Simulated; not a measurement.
TiO2:
```
CELL_PARAMETERS angstrom
      4.57918     0.00000     0.00000
      0.00000     5.57352     0.00000
      0.00000     0.00000     4.92335
ATOMIC_POSITIONS crystal
  Ti 0.50000 0.67743 0.75000
  Ti 0.50000 0.32257 0.25000
  Ti 0.00000 0.82257 0.25000
  Ti 0.00000 0.17743 0.75000
  O  0.72888 0.61951 0.08096
  O  0.27112 0.38049 0.91904
  O  0.77112 0.88049 0.58096
  O  0.22888 0.11951 0.41904
  O  0.22888 0.88049 0.91904
  O  0.77112 0.11951 0.08096
  O  0.27112 0.61951 0.41904
  O  0.72888 0.38049 0.58096
```

Relaxed with PBE. Special points in fractions of this cell's reciprocal vectors: Γ (0.000, 0.000, 0.000); X (0.500, 0.000, 0.000); S (0.500, 0.500, 0.000); Y (0.000, 0.500, 0.000); Z (0.000, 0.000, 0.500); U (0.500, 0.000, 0.500); R (0.500, 0.500, 0.500); T (0.000, 0.500, 0.500).

Problem. List the band energies nearest the valence-band maximum at these points for PBE (plane waves, PAW).

Solution. In eV from the valence-band maximum; about four levels below and three above (degenerate sets whole), none deeper than 8.9 eV; points with the same levels are listed once.

| k | below | above |
|---|---|---|
| Γ | -0.49 -0.42 -0.01 0.00 | 2.67 2.68 2.80 |
| X | -0.51 -0.51 -0.23 -0.23 | 3.11 3.11 3.24 3.24 |
| S | -0.51 -0.51 -0.34 -0.34 | 2.99 2.99 3.00 3.00 |
| Y | -1.19 -1.19 -0.11 -0.11 | 2.76 2.76 3.19 3.19 |
| Z | -0.38 -0.38 -0.29 -0.29 | 2.62 2.62 3.04 3.04 |
| U | -0.50 -0.50 -0.50 -0.50 | 2.98 2.98 2.98 2.98 |
| R | -0.78 -0.78 -0.78 -0.78 | 3.02 3.02 3.02 3.02 |
| T | -0.41 -0.41 -0.41 -0.41 | 2.89 2.89 2.89 2.89 |

Space group Pbcn. This is a known high-pressure phase of the composition, computed here at zero pressure and temperature. The PBE relaxation kept the symmetry of its start; whether a distortion lowers the energy is not shown. No spin polarisation was allowed.

Potentials: the later of the program's two PAW sets.
